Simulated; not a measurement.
Input file for the program:

Input:
```yaml
crystal:
  lattice:
    - [8.3916397034, 0.0, 0.0]
    - [0.0, 13.431778699, 0.0]
    - [-5.096786494, 0.0, 8.0607739971]
  atoms:
    - { symbol: S, position: [0.645284699, 0.6505513652, 0.3203753451] }
    - { symbol: S, position: [0.354715301, 0.3494486348, 0.6796246549] }
    - { symbol: S, position: [0.354715301, 0.6505513652, 0.1796246549] }
    - { symbol: S, position: [0.645284699, 0.3494486348, 0.8203753451] }
    - { symbol: S, position: [0.8067633438, 0.4208188449, 0.3383742153] }
    - { symbol: S, position: [0.1932366562, 0.5791811551, 0.6616257847] }
    - { symbol: S, position: [0.1932366562, 0.4208188449, 0.1616257847] }
    - { symbol: S, position: [0.8067633438, 0.5791811551, 0.8383742153] }
    - { symbol: S, position: [0.743467165, 0.5545049305, 0.21530952] }
    - { symbol: S, position: [0.256532835, 0.4454950695, 0.78469048] }
    - { symbol: S, position: [0.256532835, 0.5545049305, 0.28469048] }
    - { symbol: S, position: [0.743467165, 0.4454950695, 0.71530952] }
    - { symbol: S, position: [0.5854883289, 0.323986024, 0.2033934261] }
    - { symbol: S, position: [0.4145116711, 0.676013976, 0.7966065739] }
    - { symbol: S, position: [0.4145116711, 0.323986024, 0.2966065739] }
    - { symbol: S, position: [0.5854883289, 0.676013976, 0.7033934261] }
    - { symbol: S, position: [0.0829720003, 0.2077614659, 0.8774874738] }
    - { symbol: S, position: [0.9170279997, 0.7922385341, 0.1225125262] }
    - { symbol: S, position: [0.9170279997, 0.2077614659, 0.6225125262] }
    - { symbol: S, position: [0.0829720003, 0.7922385341, 0.3774874738] }
    - { symbol: S, position: [0.2468387356, 0.977674866, 0.0129499768] }
    - { symbol: S, position: [0.7531612644, 0.022325134, 0.9870500232] }
    - { symbol: S, position: [0.7531612644, 0.977674866, 0.4870500232] }
    - { symbol: S, position: [0.2468387356, 0.022325134, 0.5129499768] }
    - { symbol: S, position: [0.3059035056, 0.1126449001, 0.9489249037] }
    - { symbol: S, position: [0.6940964944, 0.8873550999, 0.0510750963] }
    - { symbol: S, position: [0.6940964944, 0.1126449001, 0.5510750963] }
    - { symbol: S, position: [0.3059035056, 0.8873550999, 0.4489249037] }
    - { symbol: S, position: [0.1451253531, 0.8822069194, 0.8145395459] }
    - { symbol: S, position: [0.8548746469, 0.1177930806, 0.1854604541] }
    - { symbol: S, position: [0.8548746469, 0.8822069194, 0.6854604541] }
    - { symbol: S, position: [0.1451253531, 0.1177930806, 0.3145395459] }
kpoints:
  mp_grid: { grid: [4, 2, 4] }
  band_path:
    path:
      - [[0.0, 0.0, 0.0], [0.0, 0.5, 0.0], [0.0, 0.5, 0.5], [0.0, 0.0, 0.5], [0.0, 0.0, 0.0], [-0.5, 0.0, 0.5], [-0.5, 0.5, 0.5], [0.0, 0.5, 0.0], [-0.5, 0.5, 0.0], [-0.5, 0.0, 0.0], [0.0, 0.0, 0.0]]  # Γ-Z-D-B-Γ-A-E-Z-C_2-Y_2-Γ
      - [VBM, CBM]
    npoints: 6
hamiltonian:
  xc: r2scan
  pseudopotentials: { paw: { folder: ./paw }, kind: paw }
scf:
  n_extra_bands: 40
  convergence: { dr2_threshold: 0.0000000001 }
  occupations: { method: fixed }
checkpoint: { write: static.run }
output:
  forces: true
  stress: true
  eigenvalues: true
  cutoff_correction: 700 eV
  dos:
    e_range: [-15.0, 12.0]
    de: 0.05
    nscf_kmesh: { grid: [6, 3, 5] }
    projected: { site_lists: { cell: [S] } }
```

Output (shortened):

```
Pseudopotential: S, paw, valence charge 6
Functional definition: r2SCAN
Crystal: 32 atoms, lattice volume = 908.567 Å³
Basis set: ecut = 500 eV, 23031 PW (Γ), exchange–correlation on 256×400×288 points (64 copies of the dense FFT grid, shifted against one another)
Bands: 136, of which v1, the nominal top of the filled ones, is band 96 counted from 1 (95 counted from 0)
Symmetry: 4 space group operations
Space group: P2/c (ITA 13), of the structure as read, at distance tolerance 9.7e-5 Å
k-points: 20 of 32
iter 1 solved again at ethr=3.04e-3 eV; its pass at ethr=3.10e-3 eV (dr2=5.84e0 eV) is discarded
SCF iter   1: F=—  HF=-28985.799643 eV  |F-HF|=—  |Δ(HF+E_count)|=         —  Δρ=3.60e-2  dr2=5.82e0  dr2_τ=4.70e-1  ethr=3.04e-3  ⟨swp⟩=1.0  Hψ=14663  notcnv=0  defer=667
preconditioner: auto → Resta (q_TF=auto, 2.106 Å⁻¹)
SCF iter   2: F=—  HF=-28985.985299 eV  |F-HF|=—  |Δ(HF+E_count)|=   1.86e-1  Δρ=2.01e-2  dr2=1.89e0  dr2_τ=2.24e-2  ethr=3.03e-3  ⟨swp⟩=1.2  Hψ=2057  notcnv=0  defer=667
SCF iter   3: F=—  HF=-28986.042495 eV  |F-HF|=—  |Δ(HF+E_count)|=   5.72e-2  Δρ=1.22e-3  dr2=1.14e-2  dr2_τ=4.57e-4  ethr=9.82e-4  ⟨swp⟩=2.0  Hψ=2098  notcnv=0  defer=755
SCF iter   4: F=—  HF=-28986.058914 eV  |F-HF|=—  |Δ(HF+E_count)|=   1.64e-2  Δρ=4.91e-4  dr2=2.81e-3  dr2_τ=1.79e-4  ethr=5.94e-6  ⟨swp⟩=3.6  Hψ=5709  notcnv=0  defer=760
SCF iter   5: F=—  HF=-28986.059193 eV  |F-HF|=—  |Δ(HF+E_count)|=   2.79e-4  Δρ=1.23e-4  dr2=1.63e-4  dr2_τ=1.62e-5  ethr=1.46e-6  ⟨swp⟩=2.0  Hψ=3584  notcnv=0  defer=760
SCF iter   6: F=—  HF=-28986.059266 eV  |F-HF|=—  |Δ(HF+E_count)|=   7.35e-5  Δρ=4.21e-5  dr2=2.39e-5  dr2_τ=1.71e-6  ethr=8.51e-8  ⟨swp⟩=2.0  Hψ=3762  notcnv=0  defer=740
SCF iter   7: F=—  HF=-28986.059270 eV  |F-HF|=—  |Δ(HF+E_count)|=   3.72e-6  Δρ=1.17e-5  dr2=2.46e-6  dr2_τ=1.59e-7  ethr=1.25e-8  ⟨swp⟩=2.2  Hψ=3502  notcnv=0  defer=673
SCF iter   8: F=—  HF=-28986.058758 eV  |F-HF|=—  |Δ(HF+E_count)|=   5.12e-4  Δρ=5.05e-6  dr2=4.87e-7  dr2_τ=2.79e-8  ethr=1.28e-9  ⟨swp⟩=2.0  Hψ=4213  notcnv=0  defer=671
SCF iter  12: F=-28986.058758 eV  HF=-28986.058758 eV  |F-HF|=2.18e-11  |Δ(HF+E_count)|=  1.31e-10  Δρ=5.52e-8  dr2=5.86e-11  dr2_τ=3.61e-12  ethr=1.00e-12  ⟨swp⟩=23.7  Hψ=24184  notcnv=0
SCF 1 converged in 12 iterations: F = -28986.058758 eV  dr2 = 5.86e-11
NSCF: frozen V_eff on 80 k-points
pass on a band path, mesh or list of k-points …
NSCF: frozen V_eff on 80 k-points
pass on a band path, mesh or list of k-points …
NSCF: frozen V_eff on 80 k-points
pass on a band path, mesh or list of k-points …
NSCF: frozen V_eff on 80 k-points
pass on a band path, mesh or list of k-points …
NSCF: frozen V_eff on 80 k-points
pass on a band path, mesh or list of k-points …
NSCF: frozen V_eff on 41 k-points
NSCF: frozen V_eff on 33 k-points
NSCF: frozen V_eff on 39 k-points
NSCF: frozen V_eff on 12 k-points
NSCF: frozen V_eff on 13 k-points
NSCF: frozen V_eff on 5 k-points
NSCF: frozen V_eff on 68 k-points
NSCF: frozen V_eff on 32 k-points
SCF converged after 12 iterations
Free energy (F): -28986.058758 eV
Harris-Foulkes:  -28986.058758 eV  (|F-HF|=2.18e-11)
Internal energy: -28986.058758 eV  (E = F + TS)
E sigma→0 (E₀):  -28986.058758 eV
Estimated correction to a cutoff of 700 eV: -0.019881 eV
Fermi energy:    1.736935 eV
--- Per-component energies (eV) ---
  E_band       = -893.108186
  E_kinetic    = 3340.761780
  E_local      = -6700.938323  (includes V_loc(G=0)·N_el)
  E_nonlocal   = 1103.204044
  E_hartree    = 2184.078648
  E_xc         = -2660.552197
  E_vxc        = -2827.523272  (∫ρ·V_xc dr)
  E_paw        = -19745.321753  (= ΣΔE_a)
  E_vpaw       = -323.353158  (= ΣTr[D̂ρ^β])
  E_aug_tail   = -0.000002  (compensation charges beyond the density's cutoff)
  E_vtau       = 146.583647  (kinetic-family band-sum trace: ∫τ·v_τ [+ j·A + Jᵃ·Aᵃ] dr)
  E_ewald      = -6503.778419
  E_core_change = -3.512535  (= ΣΔE_core)
  E_smearing   =  0.000000  (= −TS)
  E_closure    = 0.000000  (closes the sum)
  Σ components = -28986.058758   (vs F -28986.058758, Δ=0.00e0)
  [band-id]    e_kinetic+e_local+e_nonlocal+2·e_hartree+e_vxc+e_vpaw+e_augmentation_tail+e_vtau = -893.107989   (vs E_band -893.108186, Δ=1.98e-4)
--- Forces (eV/Å), atoms counted from 1 ---
  atom   1  S      0.00000505     0.00036903    -0.00067047
  atom   2  S     -0.00000505    -0.00036903     0.00067047
  atom   3  S     -0.00000505     0.00036903     0.00067047
  atom   4  S      0.00000505    -0.00036903    -0.00067047
  atom   5  S      0.00160700    -0.00073416    -0.00162999
  atom   6  S     -0.00160700     0.00073416     0.00162999
  atom   7  S     -0.00160700    -0.00073416     0.00162999
  atom   8  S      0.00160700     0.00073416    -0.00162999
  atom   9  S     -0.00006040     0.00045070     0.00109699
  atom  10  S      0.00006040    -0.00045070    -0.00109699
  atom  11  S      0.00006040     0.00045070    -0.00109699
  atom  12  S     -0.00006040    -0.00045070     0.00109699
  atom  13  S      0.00039706    -0.00041169     0.00246355
  atom  14  S     -0.00039706     0.00041169    -0.00246355
  atom  15  S     -0.00039706    -0.00041169    -0.00246355
  atom  16  S      0.00039706     0.00041169     0.00246355
  atom  17  S      0.00207499     0.00061955    -0.00017267
  atom  18  S     -0.00207499    -0.00061955     0.00017267
  atom  19  S     -0.00207499     0.00061955     0.00017267
  atom  20  S      0.00207499    -0.00061955    -0.00017267
  atom  21  S      0.00205910     0.00180271    -0.00184784
  atom  22  S     -0.00205910    -0.00180271     0.00184784
  atom  23  S     -0.00205910     0.00180271     0.00184784
  atom  24  S      0.00205910    -0.00180271    -0.00184784
  atom  25  S     -0.00269889     0.00091719     0.00035057
  atom  26  S      0.00269889    -0.00091719    -0.00035057
  atom  27  S      0.00269889     0.00091719    -0.00035057
  atom  28  S     -0.00269889    -0.00091719     0.00035057
  atom  29  S     -0.00089449    -0.00247299     0.00039754
  atom  30  S      0.00089449     0.00247299    -0.00039754
  atom  31  S      0.00089449    -0.00247299    -0.00039754
  atom  32  S     -0.00089449     0.00247299     0.00039754
  max |Σ_I F_I| component: 1.30e-18 eV/Å
--- Stress (GPa, compression-positive) ---
       -0.001156       0.000000       0.002686
        0.000000       0.002594       0.000000
        0.002686       0.000000      -0.003546
  P = ⅓ Tr σ = -0.0007 GPa (-0.007 kbar)
--- Band table (eV; the first three rows and the last of 20) ---
  k-point 0: bands = ["-15.2662", "-15.1682", "-15.1409", "-15.0993", "-14.4019", "-14.3520", "-14.3097", "-14.3078", "-14.3007", "-14.2656", "-14.2556", "-14.2554", "-12.1069", "-12.1029", "-12.0962", "-12.0872", "-12.0710", "-12.0465", "-12.0369", …
  k-point 1: bands = ["-15.2454", "-15.1592", "-15.1530", "-15.1140", "-14.3972", "-14.3390", "-14.3353", "-14.3007", "-14.2996", "-14.2661", "-14.2648", "-14.2573", "-12.1199", "-12.1027", "-12.0956", "-12.0676", "-12.0582", "-12.0459", "-12.0388", …
  k-point 2: bands = ["-15.1960", "-15.1960", "-15.1384", "-15.1384", "-14.3747", "-14.3747", "-14.3129", "-14.3129", "-14.2831", "-14.2831", "-14.2649", "-14.2649", "-12.1187", "-12.1187", "-12.0728", "-12.0728", "-12.0476", "-12.0476", "-12.0184", …
  k-point 19: bands = ["-15.1968", "-15.1968", "-15.1323", "-15.1323", "-14.3566", "-14.3566", "-14.3249", "-14.3249", "-14.2975", "-14.2975", "-14.2678", "-14.2678", "-12.1156", "-12.1156", "-12.0871", "-12.0871", "-12.0381", "-12.0381", "-12.0070", …
```

Cost: very roughly 70 core-minutes on shared cores.

The first step of the workflow began from a Materials Project structure, measured or hypothetical; the Crystallography Open Database files this formula in space group No. 13, but the cells were not matched. It is not the phase usual at ambient conditions (space group No. 70). Symmetry was held in the r²SCAN relaxation; whether a distortion lowers the energy is not shown. A crystal of weakly bound molecules computed without a dispersion correction: the cell and the soft elastic constants depend strongly on that.

Potentials: the earlier of the program's two PAW sets. The files were generated under PBE; for other functionals the program regenerates the frozen cores, and for LDA and PBEsol the local potential too.

The program is a plane-wave DFT code.
